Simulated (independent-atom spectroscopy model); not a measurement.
Model calculation of the angle-resolved photoelectron peak ratio of a uniform film on a substrate, with effective attenuation lengths from TPP-2M inelastic mean free paths (nominal band gaps) corrected for elastic scattering by the single-scattering albedo, Dirac-Hartree-Slater cross sections, magic-angle geometry in the dipole approximation. Angles are from the surface normal. Film MgO (3.2 g/cm³) on Al₂O₃ (3.95 g/cm³), photon energy 1486.7 eV, peaks Mg 1s (film) and Al 2s (substrate).

Attenuation lengths: 0.570 nm for the film peak in the film, 2.89 nm for the substrate peak in the film and 2.81 nm in the substrate.

Q: The model is R = R∞·[1 − exp(−d/(L_f cos θ))]/exp(−d/(L_s cos θ)), with L_f and L_s the lengths of the film and substrate peaks in the film, and R∞ = 3.154 the ratio of the two bulk signals. How thick is the film?

```
emission angle (°)  film/substrate ratio
                 0                  5.16
                10                  5.22
                20                  5.40
                30                  5.75
                40                  6.34
                45                  6.78
                50                  7.38
                55                  8.23
```

A: d = 1.6 nm. At normal emission 1 − exp(−d/L_f) = 0.939 and exp(−d/L_s) = 0.574, which gives R ≈ 5.16.
